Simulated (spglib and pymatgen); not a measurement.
Space group Fm-3m (No. 225); a = b = c = 6.383 Å, α = β = γ = 90.00°

| atom | site | symmetry | x | y | z |
|---|---|---|---|---|---|
| Cs | 4a | m-3m | 0.0000 | 0.0000 | 0.0000 |
| H | 4b | m-3m | 0.5000 | 0.5000 | 0.5000 |

### Question
List all atoms of the conventional cell.

### Answer
8 atoms, in fractional coordinates:

```
atom       x       y       z
----  ------  ------  ------
Cs    0.0000  0.0000  0.0000
Cs    0.0000  0.5000  0.5000
Cs    0.5000  0.0000  0.5000
Cs    0.5000  0.5000  0.0000
H     0.0000  0.0000  0.5000
H     0.0000  0.5000  0.0000
H     0.5000  0.0000  0.0000
H     0.5000  0.5000  0.5000
```

The structure is the DFT-relaxed one (GGA, GGA+U or r2SCAN) of Materials Project entry mp-1057286. By spglib and pymatgen, symprec 0.01 Å.
